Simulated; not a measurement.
A starting guess for NbRu:

```
CELL_PARAMETERS angstrom
      4.82280     0.00000     0.00000
      0.00000     2.80910     0.00000
     -1.68870     0.00000     6.74730
ATOMIC_POSITIONS crystal
  Nb 0.74452 0.00000 0.33483
  Nb 0.25548 0.00000 0.66517
  Nb 0.00000 0.00000 0.00000
  Ru 0.50000 0.50000 0.00000
  Ru 0.25626 0.50000 0.33249
  Ru 0.74374 0.50000 0.66751
```

Question: What pressure and largest force component does DFT-PBE with PAW potentials find here?

Answer: 11.5 GPa and 0.53 eV/Å.

Question: Cell and atoms are relaxed under the start's symmetry. What changes?

Answer: The volume grows by 4.9 % and the energy changes by -138 meV/atom; space group P2/m. Structure at the end of this first relaxation, on a coarse k-mesh:
```
CELL_PARAMETERS angstrom
      4.60448     0.00000     0.02503
      0.00000     3.07043     0.00000
     -1.57724     0.00000     6.77204
ATOMIC_POSITIONS crystal
  Nb 0.69007 0.00000 0.32388
  Nb 0.30993 0.00000 0.67612
  Nb 0.00000 0.00000 0.00000
  Ru 0.50000 0.50000 0.00000
  Ru 0.20508 0.50000 0.34820
  Ru 0.79492 0.50000 0.65180
```

The start of the workflow was typed in or built on a structure type; neither database checked (COD, Materials Project) lists it. COD files the formula under space group No. 123, 221. Its standing as an ambient phase is unchecked. Symmetry was held in the PBE relaxation; whether a distortion lowers the energy is not shown. The run is not spin-polarised.

Potentials: the earlier of the program's two PAW sets.
